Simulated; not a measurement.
BN in space group P6_222 (No. 180; B on 3d, N on 3c) at seven volumes, PBE (plane waves, PAW), shape and atoms relaxed at each. One row is withheld.

| V (Å³/atom) | P (GPa) | gap on the k-mesh (eV) |
|---|---|---|
| 5.215 | 42.06 | 3.81 |
| 5.387 | ? | ? |
| 5.559 | 12.05 | 3.73 |
| 5.731 | 0.00 | 3.70 |
| 5.903 | -10.42 | 3.66 |
| 6.075 | -19.45 | 3.62 |
| 6.246 | -27.26 | 3.58 |

Fit the shown pressures and predict the withheld one.

P = (3/2)B₀(x^(7/2) − x^(5/2))[1 + (3/4)(B′ − 4)(x − 1)] with x = (V₀/V)^(2/3). Least squares on the six rows gives V₀ = 5.731 Å³/atom, B₀ = 373 GPa, B′ = 3.78. At V = 5.387, x = 1.0421 and P = 25.95 GPa. The run itself gave 25.96 GPa.

Do the same for the gap.

A parabola in y = ln(V/V₀) gives E_g = 3.70 + (-1.3)y + (-1)y² eV; at y = -0.0619 that is 3.77 eV. The run gave 3.77 eV.

A made-up cell: these elements were put on the sites of a structure type; neither database checked (COD, Materials Project) lists it. It is none of BN's well-known phases: layered hexagonal (space group No. 194), zincblende (216) or wurtzite (186). The PBE relaxation kept the symmetry of its start; whether a distortion lowers the energy is not shown. Each atom has four neighbours of the other element, in a dense three-dimensional network, which fits the high bulk modulus.

Potentials: the later of the program's two PAW sets.
